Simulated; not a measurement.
# MoSi2-type PaAg2

Level of theory: DFT, PBE+U (U_eff = 3 eV on Pa 5f), scalar-relativistic, collinear spin; plane waves to 420 eV with PAW datasets, 12×12×12 k-mesh, Gaussian smearing of 0.05 eV. The datasets are the program's generated set soft_2.

```xyz
3
Lattice="-1.8136 1.8136 5.2125 1.8136 -1.8136 5.2125 1.8136 1.8136 -5.2125" Properties=species:S:1:pos:R:3 pbc="T T T"
Pa    0.0000    0.0000    0.0000
Ag    0.0000    0.0000    3.2715
Ag    0.0000    0.0000    7.1535
```

This is a trial structure made by placing the elements on a prototype's sites, so it needn't be the stable form.

Magnetic state: ferromagnetic, site spin moments Pa 0.97 μB.

The cell is relaxed to zero pressure at this level.

Path: Γ–X–P–N–Γ–M–S | S0–Γ | X–R | G–M, with Γ = (0.000, 0.000, 0.000), X = (0.000, 0.000, 0.500), P = (0.250, 0.250, 0.250), N = (0.000, 0.500, 0.000), M = (0.500, 0.500, -0.500), S = (0.280, 0.720, -0.280), S0 = (-0.280, 0.280, 0.280), R = (-0.061, 0.061, 0.500), G = (0.500, 0.500, -0.061) in reciprocal vectors of the calculation's cell.

Problem. Is it a metal or an insulator, and if it has a gap, where are the band edges on this path?

Solution. A metal: bands cross the Fermi level.

Levels between -6 and 6 eV from the Fermi level at the path's named points:
| point | spin | below E_F (eV) | above E_F (eV) |
| --- | --- | --- | --- |
| Γ | up | -5.88 -5.33 -5.32 -5.03 -4.96 -4.96 -4.58 -4.52 -4.52 -3.96 -1.90 -1.64 -0.80 | 0.06 1.21 1.34 1.34 1.55 1.55 1.62 1.62 2.15 4.75 |
| Γ | down | -5.87 -5.32 -5.31 -5.02 -4.95 -4.95 -4.58 -4.52 -4.52 -3.85 -1.86 -0.78 | 0.25 1.47 1.63 1.63 1.94 1.94 1.96 1.96 2.55 2.61 5.24 |
| X | up | -5.93 -5.31 -5.30 -5.27 -5.21 -4.92 -4.66 -4.50 -4.22 -4.22 -2.67 -2.56 -2.10 | 0.24 0.97 1.04 1.06 1.17 1.39 1.58 1.82 1.93 2.92 5.62 |
| X | down | -5.91 -5.30 -5.27 -5.27 -5.17 -4.90 -4.65 -4.50 -4.22 -4.22 -2.52 -1.93 | 0.32 0.83 1.28 1.44 1.44 1.55 1.78 1.86 2.10 2.17 3.69 5.71 |
| P | up | -5.79 -5.50 -5.31 -5.31 -4.96 -4.96 -4.90 -4.51 -4.22 -4.22 -2.63 -2.56 -1.24 -1.24 | 0.98 0.98 1.19 1.30 1.56 1.56 1.82 3.49 3.49 4.04 4.33 |
| P | down | -5.75 -5.46 -5.30 -5.30 -4.93 -4.93 -4.88 -4.51 -4.22 -4.22 -2.48 -1.10 -1.10 | 0.68 1.44 1.44 1.68 1.84 1.84 1.90 2.10 3.65 3.65 4.09 4.93 |
| N | up | -5.72 -5.64 -5.49 -4.99 -4.74 -4.54 -4.43 -4.18 -4.09 -3.28 -1.80 -1.78 -1.00 -0.04 | 0.68 1.02 1.08 1.51 1.58 1.82 2.02 2.05 3.70 |
| N | down | -5.72 -5.62 -5.47 -4.96 -4.73 -4.54 -4.43 -4.16 -3.98 -3.22 -1.76 -0.86 | 0.04 0.89 1.42 1.50 1.85 1.93 2.21 2.26 2.35 2.40 4.12 |
| M | up | -5.92 -5.53 -5.36 -4.98 -4.98 -4.74 -4.67 -4.67 -4.37 -3.88 -3.84 -1.69 -0.82 | 0.70 1.19 1.29 1.29 1.44 1.44 1.76 3.27 3.27 4.75 |
| M | down | -5.91 -5.50 -5.30 -4.98 -4.98 -4.65 -4.65 -4.64 -4.37 -3.88 -3.82 -0.80 | 1.14 1.45 1.66 1.66 1.73 1.73 1.81 2.61 3.67 3.67 5.23 |
| S and S0 | up | -5.96 -5.92 -5.63 -5.51 -5.06 -4.84 -4.46 -4.28 -4.20 -4.03 -2.84 -2.36 -1.74 -0.74 | 0.27 0.41 0.97 1.03 1.39 1.56 1.76 1.80 2.08 3.69 5.92 |
| S and S0 | down | -5.94 -5.91 -5.61 -5.50 -5.05 -4.83 -4.45 -4.28 -4.06 -4.02 -2.76 -2.31 -0.69 | 0.34 0.64 1.43 1.45 1.63 1.91 2.09 2.12 2.43 2.45 4.12 5.97 |
| R and G | up | -5.87 -5.39 -5.28 -5.21 -5.21 -5.06 -4.54 -4.49 -4.29 -4.20 -2.70 -2.61 -2.11 | 0.33 0.96 1.03 1.05 1.17 1.37 1.57 1.85 1.93 3.19 4.97 |
| R and G | down | -5.84 -5.38 -5.28 -5.18 -5.17 -5.05 -4.53 -4.49 -4.29 -4.20 -2.45 -2.21 | 0.42 1.13 1.30 1.35 1.49 1.51 1.76 1.86 2.13 2.16 3.77 5.08 |

Open d and f shells can converge to several self-consistent states; this is the one that the run reached. These numbers lack spin–orbit coupling. Site moments are of spin, integrated over atomic spheres. Outside insulating oxides and halides a U of this size tends to overlocalise the f electrons and swell the cell by several per cent or more; the magnetism that it makes in a metal isn't a prediction either. Only parallel moments were tried, so the real magnetic order may be another.

Time and hardware: the run behind this (3 atoms in its input, 2 SCF iterations) took 2.5 min of wall time on 2 threads (processor not recorded). The program was a development build.
